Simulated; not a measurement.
# How the vibrations of ZrHg change with volume

Computed with DFT LDA, scalar-relativistic, plane waves, PAW. Plane waves to 420 eV; Γ-centred k mesh 14×14×10; Fermi-Dirac smearing of 0.15 eV. No spin polarisation. Phonons by linear response, acoustic sum rule imposed.

Equilibrium structure at this level:
```xyz
2
Lattice="3.0847 0.0000 0.0000 0.0000 3.0847 0.0000 0.0000 0.0000 4.1968" Properties=species:S:1:pos:R:3 pbc="T T T"
Zr    1.5424    1.5424    2.0984
Hg    0.0000    0.0000    0.0000
```

In a metal, frequencies depend on the k mesh and the smearing, soft modes most. Spin–orbit coupling is left out, which can shift energies with elements as heavy as these.

Cells at 0.98 and 1.02 times the equilibrium volume were relaxed in shape and atoms as far as symmetry leaves them free; γ = −d ln ν / d ln V, modes matched by rank.

Task: Give the optical frequencies at Γ (cm⁻¹) at the three volumes and the mode Grüneisen parameters.

Result:
```
0.98 V    V  1.02 V     γ  degeneracy
   123  117     112  2.31           2
   169  160     152  2.52           1
```

Task: What pressures hold the two strained cells, and what bulk modulus follows?

Result: 2.62 GPa at 0.98 V and -2.34 GPa at 1.02 V, so B = −dP/d ln V ≈ 124 GPa.

Wall times, where recorded: LDA fixed-volume relaxation (2 runs, 2 atoms), 33 to 34 s each; LDA cell relaxation (2 atoms), 36 s; LDA phonon run (3 runs), 1.8 to 2.2 min each. They ran on one thread of Arm Neoverse V1 or Intel Xeon Platinum 8488C (Sapphire Rapids). Each time covers all that its run computed. The hosts were shared, so the times are rough. The program was a development build.
